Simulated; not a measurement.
Level of theory: DFT PBE, scalar-relativistic, plane waves, PAW. No spin polarisation.

A search for Ca3Zn3Pd2 relaxed 23 candidates briefly (structure types from databases with the species swapped and random cells on Wyckoff sites, of up to 8 atoms) and refined the best few, then tested the leader with random kicks and phonons.

Formation energies are uncorrected and refer to the elements' standard structures at the same level.

Problem. What is the best cell found for Ca3Zn3Pd2?

Solution. Space group R32 (No. 155), trigonal, a = 7.492 Å, c = 11.866 Å. Ca is surrounded by 4 Pd at 3.12–3.23 Å and 6 Zn at 3.15–3.21 Å; around Zn lie 2 Pd at 2.53 Å and 6 Ca at 3.15–3.21 Å; Pd is surrounded by 3 Zn at 2.53 Å and 6 Ca at 3.12–3.23 Å. It came from a cell built on the sites of a database cell of Nb3V3Ge2 (R32). The next of the refined candidates lies 93 meV/atom higher. Its energy over the elements is −0.46 eV/atom, and it has no gap on the mesh. Its phonons show no imaginary mode at Γ, the only point computed. With its atoms moved at random it came back.

```cif
data_structure
_symmetry_space_group_name_H-M 'R32:H'
_symmetry_Int_Tables_number 155
_cell_length_a 7.4919
_cell_length_b 7.4919
_cell_length_c 11.8664
_cell_angle_alpha 90.000
_cell_angle_beta 90.000
_cell_angle_gamma 120.000
_cell_volume 576.81
loop_
_atom_site_label
_atom_site_type_symbol
_atom_site_symmetry_multiplicity
_atom_site_Wyckoff_symbol
_atom_site_fract_x
_atom_site_fract_y
_atom_site_fract_z
_atom_site_occupancy
Ca1 Ca 9 d 0.32730 0.32730 0.00000 1
Zn1 Zn 9 e 0.00729 0.34062 0.16667 1
Pd1 Pd 6 c 0.33333 0.66667 0.50349 1
```

It is the lowest that this search found, not a proven ground state; larger cells weren't tried, and a mixture of other phases may lie lower. The runs of the search kept here took about 330 CPU minutes on Arm Neoverse N1, a shared host. Some types were kept out of the candidates beforehand, so the set may lack a known form.
